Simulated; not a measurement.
The cell below belongs to a search over invented structures; it isn't taken from experiment.

Input and command of a plane-wave DFT calculation:

```yaml
crystal:
  lattice:
    - [6.3134902, 0.0, 0.0]
    - [0.0, 6.3134902, 0.0]
    - [0.0, 0.0, 5.57912929]
  atoms:
    - { symbol: Er, position: [0.67922971, 0.0, 0.0] }
    - { symbol: Er, position: [0.32077029, 0.0, 0.0] }
    - { symbol: Er, position: [0.0, 0.32077029, 0.5] }
    - { symbol: Er, position: [0.0, 0.67922971, 0.5] }
    - { symbol: Si, position: [0.0, 0.0, 0.0] }
    - { symbol: Si, position: [0.0, 0.0, 0.5] }
    - { symbol: Si, position: [0.84423544, 0.5, 0.0] }
    - { symbol: Si, position: [0.15576456, 0.5, 0.0] }
    - { symbol: Si, position: [0.5, 0.15576456, 0.5] }
    - { symbol: Si, position: [0.5, 0.84423544, 0.5] }
basis:
  ecutwfc: 770
kpoints:
  mp_grid: { grid: [3, 3, 3] }
hamiltonian:
  xc: pbe
  pseudopotentials:
    kind: paw
    paw: { Er: "pseudopotentials/pbe/nc/lanthanide_3plus/Er.nc.paw" }
scf:
  occupations: { method: gaussian, width: 0.2 }
  lower_state_search: "off"
output:
  forces: true
  stress: true
  eigenvalues: true
relax:
  adjacent_minimum: "off"
  f_tol: 0.08
  max_steps: 16
  cell: { stress_tol: 0.8 }
```

```bash
dft run input.yaml --threads 1 --pin off --max-ram 2816MiB --backend cpu --events-out ev --progress --plain --runs-dir out
```

Processor: Arm Neoverse V2, 1 thread, on a host shared with other jobs.

How long does it run, and how much memory does it take?

About 2.9 min, peak memory 0.72 GiB. 

With its 4f electrons in the core of a norm-conserving potential, the lanthanide is trivalent by construction, without f bands, f moments or other valences.
